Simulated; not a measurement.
BaSi:
```
BaSi
1.0
    2.51408    -6.05944     0.00000
    2.51408     6.05944     0.00000
    0.00000     0.00000     4.14298
Ba Si
2 2
Direct
  0.86054   0.13946   0.75000
  0.13946   0.86054   0.25000
  0.55763   0.44237   0.75000
  0.44237   0.55763   0.25000
```

Relaxed with PBE. Special points in fractions of this cell's reciprocal vectors: Γ (0.000, 0.000, 0.000); Y (-0.500, 0.500, 0.000); C0 (-0.293, 0.707, 0.000); Σ0 (0.293, 0.293, 0.000); Z (0.000, 0.000, 0.500); A0 (0.293, 0.293, 0.500); E0 (-0.293, 0.707, 0.500); T (-0.500, 0.500, 0.500); S (0.000, 0.500, 0.000); R (0.000, 0.500, 0.500).

List the band energies nearest the Fermi level at these points for plane-wave PAW PBE.

In eV from the Fermi level; about four levels below and three above (degenerate sets whole), none deeper than 8.9 eV; points with the same levels are listed once.

```tsv
k	below	above
Γ	-1.98 -1.83 -1.60 -0.71	1.23 1.31 1.93
Y	-1.92 -1.92 -1.21 -0.46 -0.20	1.66 1.67 2.05
C0	-2.69 -2.18 -1.09 -0.96	0.69 0.81 1.72
Z	-2.19 -2.19 -1.65 -1.65	0.21 0.21 2.86 2.86
A0	-2.43 -2.43 -0.99 -0.99	0.89 0.89 2.47 2.47
T	-2.43 -2.43 -1.29 -1.29	0.73 0.73 1.50 1.50
S	-2.78 -2.18 -1.31 -0.84	0.77 1.13 1.54
R	-2.27 -2.27 -1.10 -1.10	0.81 0.81 3.17 3.17
```

Space group Cmcm. The workflow started from an entry of the Crystallography Open Database (COD). Its standing as an ambient phase is unchecked. The cell was relaxed with PBE under the symmetry of its start; its stability against distortions is not shown here. Spin–orbit coupling is left out wherever it is not named.

Potentials: the later of the program's two PAW sets.
